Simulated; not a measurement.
An input:

Input:
```yaml
crystal:
  lattice:
    - [0.0, 2.8577, 2.8577]
    - [2.8577, 0.0, 2.8577]
    - [2.8577, 2.8577, 0.0]
  atoms:
    - { symbol: Re, position: [0.0, 0.0, 0.0] }
    - { symbol: Re, position: [0.25, 0.25, 0.25] }
kpoints:
  mp_grid: { grid: [10, 10, 10] }
basis: { xc_grid: 2 }
hamiltonian:
  xc: pbe
  pseudopotentials: { paw: { folder: ./paw }, kind: paw }
scf:
  occupations: { method: gaussian, width: 0.1 }
relax:
  f_tol: 0.02
  max_steps: 150
  cell: {}
output: { eigenvalues: true }
```

**Question.** How many symmetry operations and irreducible k-points will the run report?

**Answer.** 48 operations, 47 of 1000 k-points.

**Question.** With a cutoff of 420 eV, how many plane waves at Γ?

**Answer.** 941.

It took very roughly 12 core-seconds on shared server cores.

Space group Fd-3m (diamond). The start of the workflow was typed in or built on a structure type; neither database checked (COD, Materials Project) lists it. It is not the phase usual at ambient conditions (space group No. 194). The cell was relaxed with PBE under the symmetry of its start; whether a distortion lowers the energy is not shown. No spin polarisation was allowed. Spin–orbit coupling is left out wherever it is not named.

Potentials: the earlier of the program's two PAW sets.

The program is a plane-wave DFT code.
